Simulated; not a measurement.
Here is the system:

Relaxed VO2 (rutile):

```xyz
6
Lattice="4.5403 0.0000 0.0000 0.0000 4.5403 0.0000 0.0000 0.0000 2.8303" Properties=species:S:1:pos:R:3 pbc="T T T"
V      0.0000     0.0000     0.0000
V      2.2701     2.2701     1.4151
O      1.3635     1.3635     0.0000
O      3.6336     0.9067     1.4151
O      0.9067     3.6336     1.4151
O      3.1768     3.1768     0.0000
```

Scan: atom 6 (O, nearest neighbour V at 1.910 Å; its periodic images, 2.8 Å or more away, move with it) is displaced towards the nearest neighbour, direction (-0.475, -0.475, -0.741) in Cartesian axes, by s. The other atoms stay.

Computed with r2SCAN (plane waves to 500 eV, PAW, scalar-relativistic). k mesh 8×8×13 (Γ-centred), Fermi-Dirac smearing 0.05 eV. Energies are smeared free energies. Left out: 4 of 11 points, with atoms too close for the PAW data. With partly filled bands, energies and forces of such displacements shift with the k mesh and the smearing. Relaxed VO2 ends ferromagnetic. This is a high-temperature form of VO2. VO2 is run spin-polarised and with no Hubbard U. VO2 was relaxed with its symmetry unable to fall. The magnetic order is the one the run started from; other orders were not tried. ΔE is measured from the undisplaced structure.

The scan covers s from -0.456 to 0.228 Å in 7 points.

Q: Is this a single well or a double well?

A: A single well with its minimum at or next to zero displacement.

Q: Is the energy the same for displacements of ±0.228 Å, and if not, which side lies higher?

A: Not even: the positive side lies higher at ±0.228 Å. With its periodic images moving along, the atom's site symmetry in this cell is mm2.

Q: What is the energy change at s = 0.228 Å?

A: 338 meV/cell.

Q: What is the force constant k = d²E/ds² of this move at s = 0?

A: 9.36 eV/Å².

(A displaced cell: forces are minus the slopes of the energy, force constants its curvatures, and phonons follow from these.)
